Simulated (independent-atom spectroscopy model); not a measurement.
**Electron backscattering and penetration of Zr₅Sn₃B**

Material: Zr₅Sn₃B, density 7.392 g/cm³ (from a DFT-relaxed cell). Monte Carlo simulation with 6000 electron tracks, free-atom Dirac elastic cross sections and the Joy-Luo stopping power; no straggling, secondaries or channelling.

Beam tilt 45° from the normal.

| beam (keV) | backscatter coefficient | mean exit energy / beam energy | depth holding 99 % of tracks (nm) | median deposition depth (nm) | radius holding 90 % of exits (nm) |
| --- | --- | --- | --- | --- | --- |
| 2 | 0.44 | 0.72 | 37 | 9.4 | 20 |
| 3 | 0.45 | 0.74 | 65 | 17 | 36 |
| 25 | 0.47 | 0.77 | 1700 | 490 | 990 |

Run: 1.1 s of CPU time on 1 thread of Intel(R) Xeon(R) Processor @ 2.60GHz (shared host), peak memory 0.87 GiB.
